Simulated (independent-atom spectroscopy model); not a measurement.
# Electron backscattering and penetration of ZnSiCu₂Te₄

Material: ZnSiCu₂Te₄, density 5.713 g/cm³ (from a DFT-relaxed cell). Simulated by single-scattering Monte Carlo in a thick homogeneous target (6000 tracks per energy, so values carry statistical noise): Dirac partial-wave elastic cross sections of free atoms and continuous slowing down by the Joy-Luo formula, without straggling or secondary electrons. Tracks are followed down to 3 % of the beam energy or 100 eV, whichever is larger.

Beam tilt 45° from the normal.

| beam (keV) | backscatter coefficient | mean exit energy / beam energy | depth holding 99 % of tracks (nm) | median deposition depth (nm) | radius holding 90 % of exits (nm) |
| --- | --- | --- | --- | --- | --- |
| 2 | 0.44 | 0.73 | 48 | 12 | 27 |
| 5 | 0.45 | 0.74 | 180 | 48 | 100 |
| 30 | 0.47 | 0.77 | 3100 | 860 | 1800 |

Run: 1.2 s of CPU time on 1 thread of Intel(R) Xeon(R) Processor @ 2.60GHz (shared host), peak memory 0.87 GiB.
